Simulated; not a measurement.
According to plane-wave PAW PBE, GdNi₅ in the hexagonal phase (P6/mmm; Gd on 1a, Ni on 3g, Ni on 2c) relaxes to a = 4.908 Å, c = 3.965 Å. Its formation energy from the elements is -0.32 eV/atom, with no fitted shifts.

Electronic character: metallic (no gap). The magnetic state found is ferromagnetic. The net moment is 0.91 μB per atom.

The workflow started from a Materials Project entry (that database holds measured and hypothetical structures alike); the Crystallography Open Database files this formula in space group No. 191, but the cells were not matched. Whether it is the stable phase at ambient conditions was not checked. Symmetry was held in the PBE relaxation; whether a distortion lowers the energy is not shown. Spin order of the final state: ferromagnetic, chosen from 4 collinear starts compared on coarse meshes (ties went to the first, and starts can fall back to one state), not a proven ground state. The 4f shell is in the valence, and the state reached may lie above the lowest one. No Hubbard U is applied. Axis ratios of metals converge slowly with the k-mesh, so a and c are less sure than the volume. The references are the lowest solids computed at this level, not always the standard phases. Spin–orbit coupling is left out wherever it is not named.

Potentials: the later of the program's two PAW sets.
